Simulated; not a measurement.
**Property card for BeSnN₂**

BeSnN$_{2}$:
```
BeSnN2
1.0
    1.64575     0.95017     5.25501
   -1.64575     0.95017     5.25501
    0.00000    -1.90035     5.25501
Sn Be N
1 1 2
Direct
  0.50000   0.50000   0.50000
  0.00000   0.00000   0.00000
  0.90299   0.90299   0.90299
  0.09701   0.09701   0.09701
```

Space group R-3m (No. 166); conventional cell a = b = 3.292 Å, c = 15.765 Å, α = β = 90.00°, γ = 120.00°.

Method: the unnamed program at the PBEsol level (PAW). Geometry: relaxed at this level of theory. Other levels are named where they apply.

### Cell and energy

```yaml
volume_per_atom: 12.33 Å³
density: 5.25 g/cm³
Formation energy from the elements (no fitted shifts): -0.18 eV/atom
```

### Electronic structure

```yaml
band_gap: 1.33 eV (indirect)
valence_band_maximum: off the standard path, at k = (0.115, 0.372, 0.372) in fractions of the reciprocal vectors
conduction_band_minimum: at Γ
smallest_direct_gap_on_the_standard_path: 1.53 eV
electron_effective_mass: 0.17, 0.17, 0.33 mₑ (principal values)
Electron effective mass with spin–orbit coupling: 0.17, 0.17, 0.33 mₑ (principal values)
hole_effective_mass: 0.40, 0.99, 8.5 mₑ (principal values)
Hole effective mass with spin–orbit coupling: 0.40, 0.99, 8.5 mₑ (principal values)
HSE06 gap on the PBEsol cell: 2.41 eV
Gap with spin–orbit coupling: 1.33 eV
```

### Mechanics

```yaml
Bulk modulus (Birch–Murnaghan fit): 152 GPa
Pressure derivative B′: 4.3
Elastic constants (relaxed ions, GPa): C11 = 258, C12 = 80.0, C13 = 79.9, C14 = -0.3, C33 = 460, C44 = -0.7
mechanical_stability: marginal (the smallest eigenvalue of C is near zero)
```

### Dielectric response

```yaml
Electronic dielectric constant ε∞ (DFPT): 6.50 (xx = yy), 5.81 (zz)
Born charges (a third of the trace): Sn +4.00, Be +1.56, N -2.78 e
```

### Phonons

```yaml
Highest zone-centre frequency (without LO–TO term): 157.3 meV
zone_centre_stability: no imaginary mode at Γ
```

The start of the workflow was typed in or built on a structure type; neither database checked (COD, Materials Project) lists it. Whether it is the stable phase at ambient conditions was not checked. Symmetry was held in the PBEsol relaxation. The references are the lowest solids computed at this level, not always the standard phases (solids in place of the gases). Spin–orbit coupling is left out wherever it is not named.

Potentials: the later of the program's two PAW sets.
